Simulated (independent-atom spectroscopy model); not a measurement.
# X-ray reflectivity of Si₃N₄ / IrO₂ / Al₂O₃

Calculated: specular X-ray reflectivity by Parratt recursion with Névot-Croce roughness and Henke factors; no beam divergence or background; θ is the grazing angle of incidence, not 2θ. Photon energy 17479.3 eV; layers from the top.

| layer | density (g/cm³) | thickness (nm) | roughness of its top (nm) |
| --- | --- | --- | --- |
| Si₃N₄ | 2.98 | 5.65 | 0.8 |
| IrO₂ | 11.51 | 20 | 0.91 |
| Al₂O₃ | 3.95 | substrate | 0.84 |

| θ (°) | log₁₀ R |
| --- | --- |
| 0.07 | -0.01 |
| 0.09 | -0.01 |
| 0.11 | -0.02 |
| 0.13 | -0.03 |
| 0.15 | -0.06 |
| 0.17 | -0.10 |
| 0.19 | -0.21 |
| 0.21 | -0.59 |
| 0.23 | -1.70 |
| 0.25 | -1.33 |
| 0.27 | -1.61 |
| 0.29 | -2.61 |
| 0.31 | -2.01 |
| 0.33 | -1.85 |
| 0.35 | -2.25 |
| 0.37 | -2.99 |
| 0.39 | -2.47 |
| 0.41 | -2.42 |
| 0.43 | -2.86 |
| 0.45 | -3.94 |
| 0.47 | -3.32 |
| 0.49 | -3.20 |
| 0.51 | -3.55 |
| 0.53 | -4.44 |
| 0.55 | -4.96 |
| 0.57 | -4.41 |
| 0.59 | -4.14 |
| 0.61 | -4.11 |
| 0.63 | -4.49 |
| 0.65 | -5.93 |
| 0.67 | -4.67 |
| 0.69 | -4.37 |
| 0.71 | -4.56 |
| 0.73 | -5.33 |
| 0.75 | -5.49 |
| 0.77 | -4.99 |
| 0.79 | -5.07 |
| 0.81 | -5.68 |
| 0.83 | -7.71 |
| 0.85 | -6.02 |
| 0.87 | -5.97 |
| 0.89 | -6.36 |
| 0.91 | -6.68 |
| 0.93 | -6.80 |
| 0.95 | -7.43 |
| 0.97 | -7.22 |
| 0.99 | -6.74 |
| 1.01 | -6.82 |
| 1.03 | -7.47 |
| 1.05 | -8.14 |

The reflectivity stays below one half from 0.21° on. Away from its ends the grid shows 9 minima deeper than 0.02 in log₁₀ R, and log₁₀ R is -8.1 at 1.05°. Above the critical angle this step would barely resolve the fastest fringes.
